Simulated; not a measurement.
hypothetical HfO2 (CdI2 type)

```xyz
3
Lattice="3.2520 0.0000 0.0000 -1.6260 2.8163 0.0000 0.0000 0.0000 5.6483" Properties=species:S:1:pos:R:3 pbc="T T T"
Hf     0.0000     0.0000     0.0000
O      0.0000     1.8776     0.9699
O      1.6260     0.9388     4.6784
```

The atoms are displaced by Q × the pattern below (from a DFPT mode at Γ, largest move 1; Q in Å), at fixed cell. It is one choice among 2 degenerate patterns.

| atom | x | y | z |
|---|---|---|---|
| O2 | 0.000 | 1.000 | 0.000 |
| O3 | 0.000 | -1.000 | 0.000 |

Atoms not listed stay in place.

All values below come from PBE (plane waves to 420 eV, PAW, scalar-relativistic). k mesh 12×12×6 (Γ-centred), Fermi-Dirac smearing 0.05 eV. Energies are smeared free energies. HfO2 is run without spin polarisation. HfO2 was placed on the CdI2 prototype; in this space group it isn't among the measured cells at hand, so it is a hypothetical phase, unless it forms under other conditions; at ambient conditions pure HfO2 is monoclinic (space group No. 14), and the cubic fluorite phase (No. 225) is stable only at high temperature. HfO2 was relaxed with its symmetry unable to fall. Spin-orbit coupling is left out, though Hf is heavy. The zero of ΔE is the undisplaced structure.

```
Q (Å)    ΔE (meV/cell)
-------  -------------
-0.1000          158.2
-0.0833          108.8
-0.0667           69.0
-0.0500           38.5
-0.0333           17.0
-0.0167            4.2
0.0000             0.0
0.0167             4.1
0.0333            16.4
0.0500            36.7
0.0667            64.7
0.0833           100.3
0.1000        withheld
```

### Question
Fit a polynomial form (powers 2, 3, 4) to the given rows and predict ΔE at Q = 0.1000.

### Answer
Least squares on the 12 given rows: ΔE = (15000)·Q² + (-7320)·Q³ + (8416)·Q⁴, in meV/cell with Q in Å; root-mean-square residual 0.05 meV/cell. At 0.1000 the fit gives 143.5 meV/cell; the calculation gives 143.4 meV/cell, so the extrapolation is off by 0.1 (+0.1 %). The quadratic term alone would give 150.0 meV/cell.

(For displaced atoms, the force is minus the slope of the energy, and its curvature is a force constant, which sets phonon frequencies.)
